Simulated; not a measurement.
AlAs (zinc blende, space group No. 216), r²SCAN (plane waves, PAW): ε∞ = 8.21, cell volume 45.73 Å³. Infrared-active transverse modes:

```json
[
 {"ω_TO (cm⁻¹)": "357.7", "oscillator strength S_xx (e²/amu)": "0.2377"}
]
```

Compute the static dielectric constant.

Each mode adds (4.921e7/V) S/ω²: 2.00. So ε0 = 10.2.

What LO frequency does the Lyddane–Sachs–Teller relation give?

ω_LO = ω_TO √(ε0/ε∞) = 399 cm⁻¹.

Space group F-43m (zinc blende). The r²SCAN relaxation kept the symmetry of its start. Scalar-relativistic: spin–orbit coupling is off unless named, which matters more the heavier the elements.

Potentials: the earlier of the program's two PAW sets. The files were generated under PBE; for other functionals the program regenerates the frozen cores, and for LDA and PBEsol the local potential too.
